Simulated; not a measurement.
A starting guess for GeSe:

```
CELL_PARAMETERS angstrom
      4.09435     0.00000     0.00000
     -2.04717     3.54581     0.00000
      0.00000     0.00000     5.70652
ATOMIC_POSITIONS crystal
  Ge 0.00000 0.00000 0.00000
  Ge 0.00000 0.00000 0.50000
  Se 0.33333 0.66667 0.25000
  Se 0.66667 0.33333 0.75000
```

Q: What pressure does DFT-PBE with PAW potentials find here?

A: 8.9 GPa.

Q: Cell and atoms are relaxed under the start's symmetry. What changes?

A: The volume grows by 12.3 % and the energy changes by -161 meV/atom; space group P6_3/mmc. Structure at the end of this first relaxation, on a coarse k-mesh:
```
CELL_PARAMETERS angstrom
      3.94726     0.00000     0.00000
     -1.97363     3.41843     0.00000
      0.00000     0.00000     6.89564
ATOMIC_POSITIONS crystal
  Ge 0.00000 0.00000 0.00000
  Ge 0.00000 0.00000 0.50000
  Se 0.33333 0.66667 0.25000
  Se 0.66667 0.33333 0.75000
```

A made-up cell: these elements were put on the sites of a structure type; neither database checked (COD, Materials Project) lists it. It is not the phase usual at ambient conditions (space group No. 62). The cell was relaxed with PBE under the symmetry of its start; its stability against distortions is not shown here.

Potentials: the later of the program's two PAW sets.
